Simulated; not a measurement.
Sn:
```
CELL_PARAMETERS angstrom
      5.64426     3.25872     2.18785
     -5.64426     3.25872     2.18785
      0.00000    -6.51743     2.18785
ATOMIC_POSITIONS crystal
  Sn 0.06334 0.74805 0.57207
  Sn 0.93666 0.25195 0.42793
  Sn 0.57207 0.06334 0.74805
  Sn 0.42793 0.93666 0.25195
  Sn 0.74805 0.57207 0.06334
  Sn 0.25195 0.42793 0.93666
  Sn 0.72115 0.72115 0.72115
  Sn 0.27885 0.27885 0.27885
```

Relaxed with PBEsol. Special points in fractions of this cell's reciprocal vectors: Γ (0.000, 0.000, 0.000); L (0.500, 0.000, 0.000); T (0.500, -0.500, 0.500); P0 (0.242, -0.758, 0.242); P2 (0.242, 0.242, 0.242); F (0.500, -0.500, 0.000).

Question: List the band energies nearest the Fermi level at these points for plane-wave PAW PBEsol.

Answer: In eV from the Fermi level; about four levels below and three above (degenerate sets whole), none deeper than 8.9 eV; points with the same levels are listed once.

| k | below | above |
|---|---|---|
| Γ | -2.96 -2.96 -0.81 -0.81 -0.43 | 0.81 1.41 1.41 |
| L | -0.95 -0.82 -0.57 -0.12 | 0.90 1.34 1.42 |
| T | -2.04 -2.04 -1.99 -1.94 | 0.42 0.42 0.97 |
| P0 | -2.17 -2.17 -1.82 -1.82 -1.55 | 1.57 1.72 1.72 |
| F | -1.61 -1.33 -1.17 -0.79 | 0.38 0.57 1.09 |

Space group R-3. The start of the workflow was typed in or built on a structure type; neither database checked (COD, Materials Project) lists it. It is not the phase usual at ambient conditions (space group No. 141). Symmetry was held in the PBEsol relaxation; whether a distortion lowers the energy is not shown. The volume moved by -18 % from the start of the relaxation. Scalar-relativistic: spin–orbit coupling is off unless named, which matters more the heavier the elements.

Potentials: the earlier of the program's two PAW sets. The files were generated under PBE; for other functionals the program regenerates the frozen cores, and for LDA and PBEsol the local potential too.
